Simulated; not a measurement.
Relaxed-ion elastic tensor of PtW (rock salt, Fm-3m) in GPa (Voigt order), PBEsol (plane waves, PAW); density 17.88 g/cm³, 17.59 Å³ per atom.

```
337  196  196  0.0  0.0  0.0
196  337  196  0.0  0.0  0.0
196  196  337  0.0  0.0  0.0
0.0  0.0  0.0  3.7  0.0  0.0
0.0  0.0  0.0  0.0  3.7  0.0
0.0  0.0  0.0  0.0  0.0  3.7
```

Problem. Is the crystal mechanically stable?

Solution. Yes: the smallest eigenvalue of C is 3.7 GPa.

Problem. Work out the Voigt and Reuss bounds. Is their mean of use?

Solution. K_V = 243, K_R = 243; G_V = 30.3, G_R = 5.9 GPa. The bounds lie so far apart that a Hill average or a Debye temperature from it would say little.

The start of the workflow was typed in or built on a structure type; neither database checked (COD, Materials Project) lists it. Whether it is the stable phase at ambient conditions was not checked. The PBEsol relaxation kept the symmetry of its start; of distortions, only those at the zone centre were tested. The run is not spin-polarised. Its formation energy is positive at this level, so the cell may be metastable or incomplete. As this level gives no gap, shear constants depend on the k-mesh and smearing (Fermi–Dirac, 0.1 eV here). Scalar-relativistic: spin–orbit coupling is off unless named, which matters more the heavier the elements.

Potentials: the earlier of the program's two PAW sets. The files were generated under PBE; for other functionals the program regenerates the frozen cores, and for LDA and PBEsol the local potential too.
